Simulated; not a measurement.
# Tl3Zn under strains and displacements

Theory: DFT PBEsol, scalar-relativistic, plane waves, PAW.

Cutoff 420 eV; k points 10×10×10 on the computed 4-atom cell (Γ-centred); Gaussian smearing, width 0.10 eV; no spin polarisation.

Reference cell:

```
Zn Tl
1.0
     4.80099    0.00000    0.00000
     0.00000    4.80099    0.00000
     0.00000    0.00000    4.80099
Zn Tl
1 3
Direct
  0.00000 0.00000 0.00000
  0.50000 0.00000 0.50000
  0.50000 0.50000 0.00000
  0.00000 0.50000 0.50000
```

Each variant moves atoms of this cell by the vectors given, if any (Å), and then applies a symmetric strain (tensor components, Cartesian axes). The reference cell isn't relaxed at this level. Energies are per atom at zero smearing, counted from the lowest variant. Pressure is positive in compression.

1. strain (xx yy zz yz xz xy, %) -2.80 -2.80 -2.80 0.00 0.00 0.00
2. strain (xx yy zz yz xz xy, %) -2.20 -2.20 -2.20 0.00 0.00 0.00
3. strain (xx yy zz yz xz xy, %) 1.78 1.78 1.78 0.00 0.00 0.00
4. strain (xx yy zz yz xz xy, %) -1.65 -1.65 -1.65 0.00 0.00 0.00
5. strain (xx yy zz yz xz xy, %) 0.60 0.60 0.60 0.00 0.00 0.00

```
variant  ΔE (meV/atom) P (GPa) space group
      1            0.0     0.22        Pm-3m
      2            0.4    -0.48        Pm-3m
      3           45.9    -3.54        Pm-3m
      4            2.5    -1.05        Pm-3m
      5           25.9    -2.86        Pm-3m
```

Spin–orbit coupling is left out, which can shift energies with elements as heavy as these.

Cost: 5 timed runs behind this (PBEsol single point; inputs of 4 atoms) took 4.4 to 6 s of wall time each (median 5.7 s), on one thread (processor not recorded). Launch command: `dft run input.yaml --threads 1 --pin off --max-ram 1331MiB --backend cpu --events-out ev --progress --plain --runs-dir out`. The program was a development build.
